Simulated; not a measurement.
The relaxed structure here is a generated cell of C: the first start was made by placing the elements on the sites of a structure type, and the end was not matched to a known phase here, so it may be hypothetical. Known forms of C include space group No. 194, 227.

The end point of a relaxation of C. The numbers are results of PBEsol (plane waves to 420 eV, PAW, scalar-relativistic), not measurements.

```xyz
2
Lattice="-1.1740 1.1740 2.0407 1.1740 -1.1740 2.0407 1.1740 1.1740 -2.0407" Properties=species:S:1:pos:R:3 pbc="T T T"
C      0.0000     0.0000     3.3322
C      0.0000     0.0000     0.7492
```

Find the space group and the Wyckoff positions (tolerance 0.01 Å).

Space group I4/mmm (No. 139); a = 2.3480 Å, b = 2.3480 Å, c = 4.0814 Å, α = 90.00°, β = 90.00°, γ = 90.00°

| atom | site | symmetry | x | y | z |
|---|---|---|---|---|---|
| C | 4e | 4mm | 0.0000 | 0.0000 | 0.1836 |

This is the AFLOW prototype A_tI4_139_e (as in Si).

Give the shortest distances between elements (the closest pairs, up to four, under 3.6 Å).

C–C 1.50 Å.

- Volume per atom: 5.63 Å³
- Band gap: zero (metallic)
- Density of states at the Fermi level: about 0.21 states/eV/atom (0.05 eV Fermi–Dirac broadening, 28×28×28 k-mesh)

No spin polarisation in the result.

The run could not lose the symmetry of its start: the end is stationary, and may be a saddle point rather than a minimum.

It was reached from a disturbed copy of a Pm-3m (No. 221) cell (simple cubic type), against which it lies -0.75 eV/atom.
